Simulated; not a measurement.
SrIr$_{2}$ (cubic Laves, MgCu2 type)

```
CELL_PARAMETERS angstrom
      0.00000     3.87294     3.87294
      3.87294     0.00000     3.87294
      3.87294     3.87294     0.00000
ATOMIC_POSITIONS crystal
  Sr 0.75000 0.75000 0.75000
  Sr 0.50000 0.50000 0.50000
  Ir 0.12500 0.62500 0.12500
  Ir 0.12500 0.12500 0.12500
  Ir 0.62500 0.12500 0.12500
  Ir 0.12500 0.12500 0.62500
```

Equation-of-state scan: isotropic scaling of the cell above, V₀ being its volume. Symmetry pins the atoms to their sites.

Calculation: PBE (plane waves to 420 eV, PAW, scalar-relativistic). k mesh 11×11×11 (Γ-centred), Fermi-Dirac smearing 0.05 eV. Energies are smeared free energies. Compression counts positive. Spin-orbit coupling is left out, though Ir is heavy. SrIr2 is run without spin polarisation. SrIr2 was relaxed with its symmetry unable to fall. The zero of ΔE is the relaxed starting cell. The last digit holds for this mesh only.

```json
[
 {"V (Å³/atom)": "16.266", "ΔE (meV/atom)": "319.4"},
 {"V (Å³/atom)": "16.782", "ΔE (meV/atom)": "209.0"},
 {"V (Å³/atom)": "17.299", "ΔE (meV/atom)": "126.3"},
 {"V (Å³/atom)": "17.815", "ΔE (meV/atom)": "67.1"},
 {"V (Å³/atom)": "18.332", "ΔE (meV/atom)": "withheld"},
 {"V (Å³/atom)": "18.848", "ΔE (meV/atom)": "6.7"},
 {"V (Å³/atom)": "19.364", "ΔE (meV/atom)": "0.0"},
 {"V (Å³/atom)": "19.881", "ΔE (meV/atom)": "6.0"},
 {"V (Å³/atom)": "20.397", "ΔE (meV/atom)": "22.9"},
 {"V (Å³/atom)": "20.913", "ΔE (meV/atom)": "49.2"},
 {"V (Å³/atom)": "21.430", "ΔE (meV/atom)": "83.3"},
 {"V (Å³/atom)": "21.946", "ΔE (meV/atom)": "124.2"},
 {"V (Å³/atom)": "22.463", "ΔE (meV/atom)": "170.9"}
]
```

Fit a third-order Birch-Murnaghan form (E₀, V₀, B₀, B₀′ free) to the given rows and predict ΔE at V = 18.332.

Least squares on the 12 given rows: ΔE = E₀ + (9V₀B₀/16)·y²·[2 + (B₀′ − 4)y], y = (V₀/V)^(2/3) − 1, with V₀ = 19.366 Å³/atom, B₀ = 147.2 GPa (160.2 GPa = 1 eV/Å³; the term in eV is multiplied by 1000), B₀′ = 4.79, E₀ = 0.08 meV/atom; root-mean-square residual 0.10 meV/atom. At 18.332 the fit gives 28.3 meV/atom; the calculation gives 28.2 meV/atom, so the interpolation is off by 0.1 (+0.4 %). For the pressure the fit gives 9.2 GPa against the computed 9.2 GPa.

(A scan under strain: stresses follow from slopes of the energy per volume, elastic moduli from its curvatures.)
